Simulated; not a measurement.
**Computed properties of BP**

BP:
```yaml
crystal:
  lattice:
    - [3.04064, 0.00000, 0.00000]
    - [-1.52032, 2.63327, 0.00000]
    - [0.00000, 0.00000, 5.04818]
  atoms:
    - { symbol: B, position: [0.00000, 0.00000, 0.00000] }
    - { symbol: B, position: [0.00000, 0.00000, 0.50000] }
    - { symbol: P, position: [0.33333, 0.66667, 0.25000] }
    - { symbol: P, position: [0.66667, 0.33333, 0.75000] }
```

Space group P6_3/mmc (No. 194), NiAs type; conventional cell a = b = 3.041 Å, c = 5.048 Å, α = β = 90.00°, γ = 120.00°.

Method: DFT-PBEsol with PAW potentials. The cell and atoms are relaxed at this level. Other levels are named where they apply.

Cell and energy:

| Property | Value |
|---|---|
| Volume per atom | 10.10 Å³ |
| Density | 3.43 g/cm³ |
| Formation energy from the elements (no fitted shifts) | 0.67 eV/atom |

Electronic structure:

| Item | Result |
|---|---|
| Electronic character | metallic (no gap) |
| Density of states at the Fermi level | 0.26 states/eV per atom (mean over ±0.08 eV) |

Mechanics:

| Item | Result |
|---|---|
| Bulk modulus (Birch–Murnaghan fit) | 165 GPa |
| Pressure derivative B′ | 4.0 |
| Elastic constants (relaxed ions, GPa) | C11 = 287, C12 = 70.1, C13 = 134, C33 = 255, C44 = 32.5 |
| Mechanical stability | stable (all eigenvalues of C positive) |
| Hill bulk and shear moduli | 167 and 59.2 GPa |
| Young's modulus | 159 GPa |
| Poisson's ratio | 0.34 |
| Debye temperature from the elastic constants | 642 K |

Phonons:

| Quantity | Result |
|---|---|
| Highest zone-centre frequency | 402 cm⁻¹ |
| Zone-centre stability | unstable, softest mode 403i cm⁻¹ |

A made-up cell: these elements were put on the sites of a structure type; neither database checked (COD, Materials Project) lists it. It is not the phase usual at ambient conditions (space group No. 216). Symmetry was held in the PBEsol relaxation. As this level gives no gap, shear constants depend on the k-mesh and smearing (Fermi–Dirac, 0.1 eV here). As this level gives no gap, phonon frequencies hold no LO–TO term and depend on the k-mesh and smearing (Fermi–Dirac, 0.1 eV here). On the denser mesh and wider smearing of the elastic run this cell carries a stress of 0.3 GPa. The references are the lowest solids computed at this level, not always the standard phases.

Potentials: the earlier of the program's two PAW sets. The files were generated under PBE; for other functionals the program regenerates the frozen cores, and for LDA and PBEsol the local potential too.
